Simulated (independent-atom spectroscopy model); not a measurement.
Calculated for a thin film: kinematic factor at the mean atomic weight, Rutherford cross section in the laboratory frame with L'Ecuyer screening, area = atoms × cross section. Energy loss, isotope splitting and nuclear resonances are left out, resolution is ideal, and atoms about as light as the ion give no peak. Conditions: 0.3 MeV ¹H ions, scattering angle 165°.

Q: Which composition gives this spectrum?

| energy (keV) | relative intensity |
| --- | --- |
| 234.1 | 8.5 |
| 290.8 | 100.0 |
| 293.2 | 57.3 |

In this model the signal per atom, relative to the largest, is 0.0136 for the peak at 234.1, 0.582 for the peak at 290.8, 1.00 for the peak at 293.2.

A. Yb₂I₃O₁₁
B. Yb₂I₂O₁₁
C. YbI₃O₁₁
D. YbI₂O

A: C. Assignments: 234.1 O, 290.8 I, 293.2 Yb. Intensity over signal per atom gives O 8.5/0.0136 ≈ 630, I 100.0/0.582 ≈ 170, Yb 57.3/1.00 ≈ 57, in the ratio 11 : 3 : 1.
